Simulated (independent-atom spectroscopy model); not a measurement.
Line intensities are computed for a thin foil, without absorption or detector efficiency. Only a fixed set of main lines is modelled (Kα, Kβ; from Sc Lℓ, Lη, Lα, Lβ1-4,6,15, Lγ1-3; from Gd Mα and Mβ, which are rough), and Siegbahn partners within 80 eV are merged at their weighted mean. Lines under 0.5 % are left out. Conditions: 60 keV beam, spectrum up to 20 keV.

Q: Every element of the compound shows at least one peak. Which elements are present, and in what ratio?

```csv
energy (keV),relative intensity
2.377,3.7
2.519,1.1
2.696,100.0
2.834,36.2
2.905,3.5
2.906,8.3
2.923,0.69
3.001,6.7
3.112,1.1
3.144,2.5
3.286,92.9
3.364,1.4
3.487,36.2
3.559,9.3
3.608,0.69
3.714,10.2
3.922,4.1
4.160,1.8
```

In this model the signal per atom, relative to the largest, is 1.00 for the peak at 2.696, 0.929 for the peak at 3.286.

A: InRh. Assignments: 2.377 Rh Lℓ, 2.519 Rh Lη, 2.696 Rh Lα1,2, 2.834 Rh Lβ1, 2.905 In Lℓ, 2.906 Rh Lβ3,4, 2.923 Rh Lβ6, 3.001 Rh Lβ2,15, 3.112 In Lη, 3.144 Rh Lγ1, 3.286 In Lα1,2, 3.364 Rh Lγ2,3, 3.487 In Lβ1, 3.559 In Lβ3,4, 3.608 In Lβ6, 3.714 In Lβ2,15, 3.922 In Lγ1, 4.160 In Lγ2,3. Intensity over signal per atom gives Rh 100.0/1.00 ≈ 100, In 92.9/0.929 ≈ 100, in the ratio 1 : 1.
